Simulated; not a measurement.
Input and command of a calculation (plane waves; scalar-relativistic PAW potentials unless the input names others):

```yaml
crystal:
  lattice:
    - [0.0, 5.8162000794, 5.8162000794]
    - [5.8162000794, 0.0, 5.8162000794]
    - [5.8162000794, 5.8162000794, 0.0]
  atoms:
    - { symbol: Cs, position: [0.75, 0.75, 0.75] }
    - { symbol: Cs, position: [0.25, 0.25, 0.25] }
    - { symbol: Rb, position: [0.5, 0.5, 0.5] }
    - { symbol: Al, position: [0.0, 0.0, 0.0] }
    - { symbol: Br, position: [0.8005614709, 0.1994385291, 0.2359111455] }
    - { symbol: Br, position: [0.2359111455, 0.1994385291, 0.8005614709] }
    - { symbol: Br, position: [0.1994385291, 0.8005614709, 0.7640888545] }
    - { symbol: Br, position: [0.2176748373, 0.7458525463, 0.2176748373] }
    - { symbol: Br, position: [0.7823251627, 0.2541474537, 0.7823251627] }
    - { symbol: Br, position: [0.7640888545, 0.8005614709, 0.1994385291] }
basis:
  ecutwfc: 420
kpoints:
  mp_grid: { grid: [4, 4, 4] }
hamiltonian:
  xc: pbe
scf:
  occupations: { method: gaussian, width: 0.05 }
  NELM: 400
  max_iter: 60
output:
  forces: true
  eigenvalues: true
  stress: true
```

```bash
dft run input.yaml --threads 2 --pin off --max-ram 5120MiB --backend cpu --events-out ev --progress --plain --runs-dir out
```

Problem. What is wrong with this input?

Solution. The program refuses it, because of a keyword of another program (scf.NELM: not typed → 400). Without that key it is accepted.

Abridged log:
```
Error: YAML parse error: error: line 25 column 3: unknown field `NELM`, expected one of max_iter, algorithm, n_extra_bands, self_checks, convergence, lower_state_search, omitted_lower_state_checks, lower_solution_reach, mixing, occupations, eigensolver, initial_density, exx
  --> <input>:25:3
   |
23 | scf:
24 |   occupations: { method: gaussian, width: 0.05 }
25 |   NELM: 400
   |   ^ unknown field `NELM`, expected one of max_iter, algorithm, n_extra_bands, self_checks, convergence, lower_state_search, omitted_lower_state_checks, lower_solution_reach, mixing, occupations, eigensolver, initial_density, exx
26 |   max_iter: 60
27 | output:
   |
```